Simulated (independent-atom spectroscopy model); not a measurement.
**X-ray reflectivity of Co / InP / ZnO / GaAs**

Calculated: specular X-ray reflectivity by Parratt recursion with Névot-Croce roughness and Henke factors; no beam divergence or background; θ is the grazing angle of incidence, not 2θ. Photon energy 10000 eV; layers from the top.

```csv
layer,density (g/cm³),thickness (nm),roughness of its top (nm)
Co,8.23,50.4,0.44
InP,4.29,27.7,0.63
ZnO,5.16,11.5,0.51
GaAs,5.32,substrate,0.9
```

(θ (°), log₁₀ R): (0.060, -0.02), (0.070, -0.02), (0.080, -0.02), (0.090, -0.02), (0.100, -0.03), (0.110, -0.03), (0.120, -0.03), (0.130, -0.04), (0.140, -0.04), (0.150, -0.04), (0.160, -0.05), (0.170, -0.05), (0.180, -0.06), (0.190, -0.06), (0.200, -0.07), (0.210, -0.07), (0.220, -0.08), (0.230, -0.09), (0.240, -0.09), (0.250, -0.10), (0.260, -0.12), (0.270, -0.13), (0.280, -0.15), (0.290, -0.18), (0.300, -0.21), (0.310, -0.28), (0.320, -0.39), (0.330, -0.52), (0.340, -0.67), (0.350, -0.81), (0.360, -0.87), (0.370, -0.96), (0.380, -1.15), (0.390, -1.19), (0.400, -1.16), (0.410, -1.26), (0.420, -1.46), (0.430, -1.53), (0.440, -1.46), (0.450, -1.46), (0.460, -1.57), (0.470, -1.76), (0.480, -1.85), (0.490, -1.76), (0.500, -1.67), (0.510, -1.75), (0.520, -1.99), (0.530, -2.16), (0.540, -2.02), (0.550, -1.93)

The reflectivity stays below one half from 0.32° on. Away from its ends the grid shows 4 minima deeper than 0.02 in log₁₀ R, and log₁₀ R is -1.9 at 0.55°. Above the critical angle this step would barely resolve the fastest fringes.
